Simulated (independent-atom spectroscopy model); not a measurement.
**X-ray reflectivity of Cr / SrTiO₃**

Model calculation of the specular X-ray reflectivity by Parratt recursion with Névot-Croce roughness and Henke factors; no beam divergence or background; θ is the grazing angle of incidence, not 2θ. Photon energy 6930.3 eV; layers from the top.

| layer | density (g/cm³) | thickness (nm) | roughness of its top (nm) |
| --- | --- | --- | --- |
| Cr | 7.02 | 18.9 | 0.36 |
| SrTiO₃ | 5.12 | substrate | 0.13 |

| θ (°) | log₁₀ R |
| --- | --- |
| 0.1 | -0.03 |
| 0.15 | -0.04 |
| 0.2 | -0.06 |
| 0.25 | -0.09 |
| 0.3 | -0.12 |
| 0.35 | -0.17 |
| 0.4 | -0.30 |
| 0.45 | -0.64 |
| 0.5 | -1.20 |
| 0.55 | -1.31 |
| 0.6 | -1.43 |
| 0.65 | -1.79 |
| 0.7 | -2.12 |
| 0.75 | -2.06 |
| 0.8 | -2.07 |
| 0.85 | -2.28 |
| 0.9 | -2.63 |
| 0.95 | -2.74 |
| 1 | -2.61 |
| 1.05 | -2.62 |
| 1.1 | -2.83 |
| 1.15 | -3.17 |
| 1.2 | -3.24 |
| 1.25 | -3.07 |
| 1.3 | -3.05 |
| 1.35 | -3.24 |
| 1.4 | -3.58 |
| 1.45 | -3.69 |
| 1.5 | -3.49 |
| 1.55 | -3.42 |
| 1.6 | -3.56 |
| 1.65 | -3.89 |
| 1.7 | -4.11 |
| 1.75 | -3.90 |
| 1.8 | -3.76 |
| 1.85 | -3.84 |
| 1.9 | -4.13 |
| 1.95 | -4.48 |
| 2 | -4.31 |
| 2.05 | -4.09 |

The reflectivity stays below one half from 0.4° on. Away from its ends the grid shows 6 minima deeper than 0.02 in log₁₀ R, and log₁₀ R is -4.1 at 2.05°.
